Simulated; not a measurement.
SrHfO3:
```
SrHfO3
1.0
    4.05831     0.00000     0.00000
    0.00000     4.05831     0.00000
    0.00000     0.00000     4.10173
Sr Hf O
1 1 3
Direct
  0.50000   0.50000   0.53901
  0.00000   0.00000   0.99957
  0.50000   0.00000   0.96018
  0.00000   0.50000   0.96018
  0.00000   0.00000   0.48507
```

Cartesian axes are those of the cell as given.

Task: Give the high-frequency dielectric tensor and the Born effective charge tensors of the independent atoms from DFPT, DFT-LDA with PAW potentials.

Result: 
ε∞:
```
4.46  0.00  0.00
0.00  4.46  0.00
0.00  0.00  4.39
```
Z* of atom 1 (Sr), rows: field, columns: displacement, in e:
```
2.59  0.00  0.00
0.00  2.59  0.00
0.00  0.00  2.49
```
Z* of atom 2 (Hf), rows: field, columns: displacement, in e:
```
5.70  0.00  0.00
0.00  5.70  0.00
0.00  0.00  5.59
```
Z* of atom 3 (O), rows: field, columns: displacement, in e:
```
-4.57   0.00   0.00
 0.00  -1.90   0.00
 0.00   0.00  -1.80
```
Z* of atom 5 (O), rows: field, columns: displacement, in e:
```
-1.82   0.00   0.00
 0.00  -1.82   0.00
 0.00   0.00  -4.49
```

Space group P4mm. The workflow started from a Materials Project entry (that database holds measured and hypothetical structures alike); the Crystallography Open Database copy checked does not list it. COD files the formula under space group No. 62, 63, 221, so this cell is another polymorph or a model. Its standing as an ambient phase is unchecked. The cell was relaxed with LDA under the symmetry of its start. At this level the phase is dynamically unstable (imaginary phonons). The run is not spin-polarised. Scalar-relativistic: spin–orbit coupling is off unless named, which matters more the heavier the elements.

Potentials: the later of the program's two PAW sets.
